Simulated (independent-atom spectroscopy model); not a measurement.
VPt₈: ion backscattering

Material: VPt₈, density 19.816 g/cm³ (from a DFT-relaxed cell). Calculated for a thin film: kinematic factor at the mean atomic weight, Rutherford cross section in the laboratory frame with L'Ecuyer screening, area = atoms × cross section. Energy loss, isotope splitting and nuclear resonances are left out, resolution is ideal, and atoms about as light as the ion give no peak.

Input settings:

```yaml
task: "rbs"
elements: ["V", "Pt"]
counts: [1, 8]
density: 19.816   # g/cm^3
ion: "He"
ion_energy: 2.0   # MeV
scattering_angle: 150   # deg
```

Conditions: 2 MeV ⁴He ions, scattering angle 150°.

| energy (keV) | assignment | relative intensity | kinematic factor | cross section (b/sr) |
| --- | --- | --- | --- | --- |
| 1491 | V | 1.1 | 0.7454 | 0.776 |
| 1853 | Pt | 100.0 | 0.9263 | 8.90 |
